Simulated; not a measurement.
TiSi$_{2}$:
```yaml
crystal:
  lattice:
    - [1.75756, -6.67224, 0.00000]
    - [1.75756, 6.67224, 0.00000]
    - [0.00000, 0.00000, 3.55700]
  atoms:
    - { symbol: Ti, position: [0.89755, 0.10245, 0.75000] }
    - { symbol: Ti, position: [0.10245, 0.89755, 0.25000] }
    - { symbol: Si, position: [0.56007, 0.43993, 0.75000] }
    - { symbol: Si, position: [0.43993, 0.56007, 0.25000] }
    - { symbol: Si, position: [0.24964, 0.75036, 0.75000] }
    - { symbol: Si, position: [0.75036, 0.24964, 0.25000] }
```

This is the PBEsol-relaxed structure.

### Question
All from PBEsol (plane waves, PAW), unless another level is named. Predict the electronic character.

### Answer
metallic (no gap).

### Question
Next, the formation energy from the elements (no fitted shifts)?

### Answer
-0.67 eV/atom.

### Question
Give the density of states at the Fermi level.

### Answer
0.25 states/eV per atom (mean over ±0.08 eV).

Space group Cmcm. Symmetry was held in the PBEsol relaxation; of distortions, only those at the zone centre were tested. The run is not spin-polarised. The references are the lowest solids computed at this level, not always the standard phases.

Potentials: the earlier of the program's two PAW sets. The files were generated under PBE; for other functionals the program regenerates the frozen cores, and for LDA and PBEsol the local potential too.
